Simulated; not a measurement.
TiAs4Si2 as a free-standing sheet: computed properties

TiAs4Si2:
```
CELL_PARAMETERS angstrom
      3.67289     0.00000     0.00000
     -1.83644     3.18081     0.00000
      0.00000     0.00000    46.00000
ATOMIC_POSITIONS crystal
  As 0.33333 0.66667 0.39535
  Si 0.66667 0.33333 0.41834
  As 0.66667 0.33333 0.46851
  Ti 0.00000 0.00000 0.50000
  As 0.33333 0.66667 0.53149
  Si 0.33333 0.66667 0.58166
  As 0.66667 0.33333 0.60465
```
The layer is periodic in x and y and isolated along z.

Method: the unnamed program at the r²SCAN+D4 level (PAW). Lattice and atoms are relaxed at this level; other levels are named.

### Structure

```
Quantity                                    Result
-------------------------------------  -----------
In-plane lattice                       a = 3.673 Å
Distance between the outermost nuclei       9.63 Å
```

### Electronic structure

```
Item                             Value
----------------------------  --------
Electronic character          metallic
Work function                  4.76 eV
Gap with spin–orbit coupling      none
```

### Charges

```
Property                                         Value
-------------  ---------------------------------------
Bader charges  As -1.20 to -0.89, Si +1.33, Ti +1.52 e
```

Space group P-3m1 (MA2Z4 (octahedral core, outer Z over the far inner Z)-type). The layer was typed in or built on a layer type; whether it exists free-standing was not checked. The cell was relaxed with r²SCAN+D4 under the symmetry of its start; its stability against distortions is not shown here. The run is not spin-polarised. Scalar-relativistic: spin–orbit coupling is off unless named, which matters more the heavier the elements.

Potentials: the later of the program's two PAW sets.
